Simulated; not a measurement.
Crystals of one space group, with the same sites and like axis ratios (P-6m2), relaxed and computed with PBE (plane waves, PAW).

| crystal | a (Å) | V (Å³/atom) | spin order and moments (μB) | B₀ by P(V) fit (GPa) | ΔH_f (eV/atom) |
|---|---|---|---|---|---|
| TiGe | ? | ? | not spin-polarised | ? | ? |
| VGe | 2.916 | 14.56 | moments vanished | 146 | -0.15 |
| ZrGe | 3.200 | 19.77 | not spin-polarised | 102 | -0.46 |
| HfGe | 3.168 | 19.26 | not spin-polarised | 112 | -0.38 |
| TaGe | 3.090 | 17.07 | not spin-polarised | 164 | -0.14 |

Q: What belongs in the gaps?

A: 
- TiGe, a (Å): 2.972
- TiGe, V (Å³/atom): 16.35
- TiGe, B₀ by P(V) fit (GPa): 117
- TiGe, ΔH_f (eV/atom): -0.43

Constructed cells (a structure type filled with these elements, in neither database checked): TiGe, P-6m2 (Ti on 1a, Ge on 1f); VGe, P-6m2 (V on 1a, Ge on 1f); ZrGe, P-6m2 (Zr on 1a, Ge on 1f); HfGe, P-6m2 (Hf on 1a, Ge on 1f); TaGe, P-6m2 (Ta on 1a, Ge on 1f). Began spin-polarised and lost the moments: VGe, P-6m2 (V on 1a, Ge on 1f). All cells were relaxed under the symmetry of their starts (and spin orders); stability against distortions was not tested throughout. Rows with no word on spin ran without spin polarisation. Scalar-relativistic: spin–orbit coupling is off unless named, which matters more the heavier the elements.

Potentials: the later of the program's two PAW sets.

Formation energies count from the lowest solids of the elements computed at the same level, not from gases.
